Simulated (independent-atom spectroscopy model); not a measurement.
## X-ray reflectivity of Sn / Al₂O₃

Model calculation of the specular X-ray reflectivity by Parratt recursion with Névot-Croce roughness and Henke factors; no beam divergence or background; θ is the grazing angle of incidence, not 2θ. Photon energy 17479.3 eV; layers from the top.

| layer | density (g/cm³) | thickness (nm) | roughness of its top (nm) |
| --- | --- | --- | --- |
| Sn | 6.43 | 1.72 | 0.57 |
| Al₂O₃ | 3.95 | substrate | 0.49 |

(θ (°), log₁₀ R): (0.100, -0.01), (0.150, -0.88), (0.200, -1.61), (0.250, -2.04), (0.300, -2.36), (0.350, -2.63), (0.400, -2.88), (0.450, -3.10), (0.500, -3.32), (0.550, -3.54), (0.600, -3.76), (0.650, -3.98), (0.700, -4.21), (0.750, -4.45), (0.800, -4.70), (0.850, -4.97), (0.900, -5.25), (0.950, -5.55), (1.000, -5.87), (1.050, -6.21), (1.100, -6.58), (1.150, -6.95), (1.200, -7.28), (1.250, -7.51), (1.300, -7.62), (1.350, -7.70), (1.400, -7.77), (1.450, -7.87), (1.500, -7.99), (1.550, -8.14), (1.600, -8.31), (1.650, -8.51), (1.700, -8.72), (1.750, -8.95)

The reflectivity stays below one half from 0.15° on. Away from its ends the grid shows no minima deeper than 0.02 in log₁₀ R, and log₁₀ R is -9.0 at 1.75°.
